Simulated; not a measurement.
MgO in space group P4_2/mnm (No. 136; Mg on 4g, O on 4f), plane-wave PAW PBEsol, all energies at zero smearing, with the estimated change up to a 700 eV cutoff added, with one set of potentials and settings (totals compare only within such a set). Cell of 8 atoms (4 Mg, 4 O): -9902.371 eV.

```tsv
element	reference phase	E (eV/atom)
Mg	P6_3/mmc, 2 atoms in the cell	-1912.0525
O	C2/m, 4 atoms in the cell, spin-polarised	-558.3609
```

Formation energy per atom, worked out: (-9902.371 − 4×(-1912.0525) − 4×(-558.3609))/8 = -2.590 eV/atom (-250 kJ per mol of atoms), at 0 K, without zero-point energy or fitted corrections.

The start of the workflow was typed in or built on a structure type; neither database checked (COD, Materials Project) lists it. It is not the phase usual at ambient conditions (space group No. 225). The cell was relaxed with PBEsol under the symmetry of its start; its stability against distortions is not shown here. The references are the lowest solids computed at this level, not always the standard phases (solids in place of the gases).

Potentials: the earlier of the program's two PAW sets. The files were generated under PBE; for other functionals the program regenerates the frozen cores, and for LDA and PBEsol the local potential too.
